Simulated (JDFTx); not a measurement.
AlIr(111) slab cut from bulk AlIr (space group Pm-3m, indices of the conventional cell, lattice of the Materials Project entry mp-1885, not re-optimised): 11 atoms in 11 planes, a 1x1 cell of 15.53 Å² (|a| = 4.235, |b| = 4.235 Å), 8.6 Å between the outermost planes, Ir outermost, slab composition Al5Ir6, cell height 24.6 Å, 6×6×1 k mesh, Fermi smearing 0.01 Ha, no spin polarisation. Whether this polymorph is the ambient one wasn't checked.

Computed with JDFTx (a modified build): PBE, GBRV ultrasoft potentials, plane waves to 20/100 Ha. Vacuum. The outer atoms relax from bulk positions, keeping the cell's symmetry; the lattice is not PBE's own optimum in this code, and that strain can shift the moves by a few hundredths of an ångström. Input:

```
lattice \
  8.0028639419 4.0014319709 0.0000000000 \
  0.0000000000 6.9306834732 0.0000000000 \
  0.0000000000 0.0000000000 46.4872626658
coords-type Lattice
ion Al 0.3333333330 0.3333333330 -0.1405613210 1
ion Al 0.6666666670 0.6666666670 -0.0702806610 0
ion Al 0.0000000000 0.0000000000 0.0000000000 0
ion Al 0.3333333330 0.3333333330 0.0702806610 0
ion Al 0.6666666670 0.6666666670 0.1405613210 1
ion Ir 0.6666666670 0.6666666670 -0.1757016510 1
ion Ir 0.0000000000 0.0000000000 -0.1054209910 0
ion Ir 0.3333333330 0.3333333330 -0.0351403300 0
ion Ir 0.6666666670 0.6666666670 0.0351403300 0
ion Ir 0.0000000000 0.0000000000 0.1054209910 0
ion Ir 0.3333333330 0.3333333330 0.1757016510 1
ion-species pseudo/al_pbe_v1.upf
ion-species pseudo/ir_pbe_v1.2.upf
elec-cutoff 20 100
elec-ex-corr gga-PBE
coulomb-interaction Slab 001
coulomb-truncation-embed 0 0 0
kpoint-folding 6 6 1
elec-smearing Fermi 0.01
lcao-params 10
elec-n-bands 70
electronic-scf nIterations 100 energyDiffThreshold 1e-07
ionic-minimize nIterations 10 energyDiffThreshold 1e-5 knormThreshold 4e-4
dump-name vac.$VAR
dump End State Ecomponents EigStats BandEigs Forces ElecDensity IonicPositions Fillings Kpoints Dtot
```

How far do the free atoms of the upper face move along the normal, and how much energy is released?

Ir (atom 11) -0.16 Å, Al (atom 5) 0.14 Å (positive: outward). The free energy falls by 0.471 eV per cell, 243 mJ/m².
